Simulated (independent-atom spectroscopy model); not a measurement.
Model calculation of the angle-resolved photoelectron peak ratio of a uniform film on a substrate, with effective attenuation lengths from TPP-2M inelastic mean free paths (nominal band gaps) corrected for elastic scattering by the single-scattering albedo, Dirac-Hartree-Slater cross sections, magic-angle geometry in the dipole approximation. Angles are from the surface normal. Film Ta (15.2 g/cm³) on Si (2.33 g/cm³), photon energy 1486.7 eV, peaks Ta 4d5/2 (film) and Si 2s (substrate).

Attenuation lengths: 1.56 nm for the film peak in the film, 1.63 nm for the substrate peak in the film and 2.75 nm in the substrate.

Question: The model is R = R∞·[1 − exp(−d/(L_f cos θ))]/exp(−d/(L_s cos θ)), with L_f and L_s the lengths of the film and substrate peaks in the film, and R∞ = 5.538 the ratio of the two bulk signals. How thick is the film?

```
emission angle (°)  film/substrate ratio
                 0                  1.97
                10                  2.01
                20                  2.12
                30                  2.33
                40                  2.69
                45                  2.97
                50                  3.33
                55                  3.85
```

Answer: d = 0.48 nm. At normal emission 1 − exp(−d/L_f) = 0.265 and exp(−d/L_s) = 0.745, which gives R ≈ 1.97.
